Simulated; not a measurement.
CsPbF₃:
```
CELL_PARAMETERS angstrom
      4.81467     0.00000     0.00000
      0.00000     4.81467     0.00000
      0.00000     0.00000     4.81467
ATOMIC_POSITIONS crystal
  Cs 0.50000 0.50000 0.50000
  Pb 0.00000 0.00000 0.00000
  F  0.00000 0.50000 0.00000
  F  0.50000 0.00000 0.00000
  F  0.00000 0.00000 0.50000
```

Cartesian axes are those of the cell as given.

### Question
Give the high-frequency dielectric tensor and the Born effective charge tensors of the independent atoms from DFPT, PBEsol (plane waves, PAW).

### Answer

ε∞:
```
3.08  0.00  0.00
0.00  3.08  0.00
0.00  0.00  3.08
```
Z* of atom 1 (Cs), rows: field, columns: displacement, in e:
```
1.32  0.00  0.00
0.00  1.32  0.00
0.00  0.00  1.32
```
Z* of atom 2 (Pb), rows: field, columns: displacement, in e:
```
3.29  0.00  0.00
0.00  3.29  0.00
0.00  0.00  3.29
```
Z* of atom 3 (F), rows: field, columns: displacement, in e:
```
-0.72   0.00   0.00
 0.00  -3.18   0.00
 0.00   0.00  -0.72
```

Static charges for comparison (Bader): Cs1 +0.90, Pb2 +1.51, F3 -0.80 e. Born charges measure polarisation by displacement and can exceed these by far.

Space group Pm-3m (cubic perovskite). The workflow started from a Materials Project entry (that database holds measured and hypothetical structures alike); the Crystallography Open Database files this formula in space group No. 221, but the cells were not matched. Its standing as an ambient phase is unchecked. Symmetry was held in the PBEsol relaxation; whether a distortion lowers the energy is not shown. Spin–orbit coupling is left out wherever it is not named.

Potentials: the later of the program's two PAW sets.
